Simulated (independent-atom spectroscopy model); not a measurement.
**MgCr₂F₁₂: X-ray fluorescence**

Material: MgCr₂F₁₂, density 3.235 g/cm³ (from a DFT-relaxed cell). Calculated with the Sherman equation for a thick sample under monochromatic light: primary fluorescence only, ideal detector. Only a fixed set of main lines is modelled (Kα, Kβ; from Sc Lℓ, Lη, Lα, Lβ1-4,6,15, Lγ1-3; from Gd Mα and Mβ, which are rough), and Siegbahn partners within 80 eV are merged at their weighted mean. Lines under 1 keV or 0.3 % are left out.

Conditions: 22.163 keV photons, incidence 45°, take-off 45° from the surface.

| energy (keV) | assignment | relative intensity | depth (μm) |
| --- | --- | --- | --- |
| 5.412 | Cr Kα1,2 | 100.0 | 30 |
| 5.947 | Cr Kβ1,3 | 16.5 | 39 |

The depth is the 1/e sampling depth of each line in this geometry.

No peak is listed for Mg, F: its lines are not excited, lie outside the range or fall under the cut.
